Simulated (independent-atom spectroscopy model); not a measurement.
## X-ray reflectivity of Ni / Ti / B₄C / SiC / MgO

Calculated: specular X-ray reflectivity by Parratt recursion with Névot-Croce roughness and Henke factors; no beam divergence or background; θ is the grazing angle of incidence, not 2θ. Photon energy 8047.8 eV; layers from the top.

```
layer  density (g/cm³)  thickness (nm)  roughness of its top (nm)
   Ni             8.19            8.33                       0.33
   Ti             3.89            32.9                        0.3
  B₄C             2.29            1.96                       0.37
  SiC             3.01            19.2                       0.65
  MgO             3.58       substrate                       0.62
```

| θ (°) | log₁₀ R |
| --- | --- |
| 0.07 | 0.00 |
| 0.09 | 0.00 |
| 0.11 | -0.01 |
| 0.13 | -0.01 |
| 0.15 | -0.01 |
| 0.17 | -0.01 |
| 0.19 | -0.01 |
| 0.21 | -0.01 |
| 0.23 | -0.02 |
| 0.25 | -0.02 |
| 0.27 | -0.03 |
| 0.29 | -0.07 |
| 0.31 | -0.12 |
| 0.33 | -0.15 |
| 0.35 | -0.21 |
| 0.37 | -0.32 |
| 0.39 | -0.35 |
| 0.41 | -0.42 |
| 0.43 | -0.57 |
| 0.45 | -0.70 |
| 0.47 | -0.80 |
| 0.49 | -0.90 |
| 0.51 | -1.04 |
| 0.53 | -1.35 |
| 0.55 | -1.61 |
| 0.57 | -1.61 |
| 0.59 | -1.78 |
| 0.61 | -2.29 |
| 0.63 | -2.74 |
| 0.65 | -2.53 |
| 0.67 | -2.39 |
| 0.69 | -2.46 |
| 0.71 | -2.68 |
| 0.73 | -2.36 |
| 0.75 | -2.07 |
| 0.77 | -2.07 |
| 0.79 | -2.26 |
| 0.81 | -2.33 |
| 0.83 | -2.20 |
| 0.85 | -2.13 |
| 0.87 | -2.15 |
| 0.89 | -2.27 |
| 0.91 | -2.49 |
| 0.93 | -2.57 |
| 0.95 | -2.44 |
| 0.97 | -2.44 |
| 0.99 | -2.67 |
| 1.01 | -3.06 |
| 1.03 | -3.18 |
| 1.05 | -3.11 |
| 1.07 | -3.15 |
| 1.09 | -3.38 |
| 1.11 | -4.03 |
| 1.13 | -3.96 |
| 1.15 | -3.38 |
| 1.17 | -3.32 |
| 1.19 | -3.60 |
| 1.21 | -3.66 |
| 1.23 | -3.30 |
| 1.25 | -3.12 |

The reflectivity stays below one half from 0.37° on. Away from its ends the grid shows 7 minima deeper than 0.02 in log₁₀ R, and log₁₀ R is -3.1 at 1.25°. Above the critical angle this step would barely resolve the fastest fringes.
